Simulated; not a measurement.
# Formation energy of PaH in the rocksalt structure

The computed numbers are results of PBEsol, scalar-relativistic (collinear spin) in a plane-wave PAW code at 420 eV, Γ-centred 12×12×12 mesh, 0.05 eV Gaussian smearing. The datasets are the program's generated set soft_2.

This is a trial structure made by placing the elements on a prototype's sites, so it needn't be the stable form.

Symmetry: Fm-3m, No. 225, cubic system. Conventional cell: a = 4.841 Å, b = 4.841 Å, c = 4.841 Å, α = 90.00°, β = 90.00°, γ = 90.00°. Pa (site symmetry m-3m) is surrounded by 6 H at 2.42 Å. Around H (site symmetry m-3m) lie 6 Pa at 2.42 Å. (Neighbours are counted to 15 % beyond the shortest distance.)

The elements were computed in their standard states (gases as isolated molecules) with the same datasets, cutoff and functional (metals past bismuth relaxed, though not below 94.5 % of their measured volumes, the rest of the way estimated from pressure and bulk modulus). Absolute energies hang on the potentials; compare differences alone.

Energy of the relaxed cell (2 atoms, smearing extrapolated to zero): -13482.720 eV. Elements, in eV/atom: Pa -13466.883, H -15.609.

Q: What is the formation energy?

A: [-13482.720 − (1 × -13466.883 + 1 × -15.609)] / 2 = -0.11 eV/atom, or -11 kJ per mole of atoms.

The value is for 0 K, without zero-point energy and without any correction for the binding of gas molecules. A negative value shows stability against the elements alone, not against other compounds or structures.

For elements this heavy, spin–orbit coupling would shift levels and gaps; it isn't included here. The starting moments died out; a magnetic state reached from other starts isn't excluded.

Timing: 5 of the runs behind this (inputs of 2 atoms) took 1.6 to 1.9 s of wall time each (median 1.9 s), on 4 threads (processor not recorded). The program was a development build.
